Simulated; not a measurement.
Relaxed ZrN (rock salt):

```yaml
crystal:
  lattice:
    - [0.00000, 4.58618, 4.58618]
    - [2.29309, 2.29309, 4.58618]
    - [2.29309, 2.29309, 0.00000]
  atoms:
    - { symbol: N, position: [0.00000, 0.00000, 0.00000] }
    - { symbol: N, position: [0.50000, 0.00000, 0.00000] }
    - { symbol: Zr, position: [0.00000, 0.50000, 0.50000] }
    - { symbol: Zr, position: [0.50000, 0.50000, 0.50000] }
```

The atoms are displaced by Q × the pattern below (from a DFPT mode at X = (0.5, 0.5, 0.0), largest move 1; Q in Å), at fixed cell. (q is in reciprocal vectors of the primitive cell; the cell shown is doubled to hold the pattern.)

```tsv
atom	x	y	z
N1	0.000	0.000	0.486
N2	0.000	0.000	-0.486
Zr3	0.000	0.000	1.000
Zr4	0.000	0.000	-1.000
```

Computed with r2SCAN (plane waves to 500 eV, PAW, scalar-relativistic). k mesh 17×17×17 (Γ-centred), Fermi-Dirac smearing 0.05 eV. The energy includes the smearing's −TS. With partly filled bands, energies and forces of such displacements shift with the k mesh and the smearing. ZrN is run without spin polarisation. ZrN was relaxed with its symmetry unable to fall. The zero of ΔE is the undisplaced structure. The last digit holds for this mesh only.

```json
[
 {"Q (Å)": "-0.2800", "ΔE (meV/cell)": "1557.2"},
 {"Q (Å)": "-0.2333", "ΔE (meV/cell)": "withheld"},
 {"Q (Å)": "-0.1867", "ΔE (meV/cell)": "643.7"},
 {"Q (Å)": "-0.1400", "ΔE (meV/cell)": "355.8"},
 {"Q (Å)": "-0.0933", "ΔE (meV/cell)": "157.0"},
 {"Q (Å)": "-0.0467", "ΔE (meV/cell)": "39.2"},
 {"Q (Å)": "0.0000", "ΔE (meV/cell)": "0.0"},
 {"Q (Å)": "0.0467", "ΔE (meV/cell)": "39.2"},
 {"Q (Å)": "0.0933", "ΔE (meV/cell)": "157.0"},
 {"Q (Å)": "0.1400", "ΔE (meV/cell)": "355.8"},
 {"Q (Å)": "0.1867", "ΔE (meV/cell)": "643.7"},
 {"Q (Å)": "0.2333", "ΔE (meV/cell)": "withheld"},
 {"Q (Å)": "0.2800", "ΔE (meV/cell)": "1557.2"}
]
```

Fit an even polynomial form (powers 2, 4, 6) to the given rows and predict ΔE at Q = -0.2333.

Least squares on the 11 given rows: ΔE = (17920)·Q² + (8197)·Q⁴ + (211000)·Q⁶, in meV/cell with Q in Å; root-mean-square residual 0.18 meV/cell. At -0.2333 the fit gives 1033.7 meV/cell; the calculation gives 1038.9 meV/cell, so the interpolation is off by -5.2 (-0.5 %). The quadratic term alone would give 975.4 meV/cell.

(For displaced atoms, the force is minus the slope of the energy, and its curvature is a force constant, which sets phonon frequencies.)
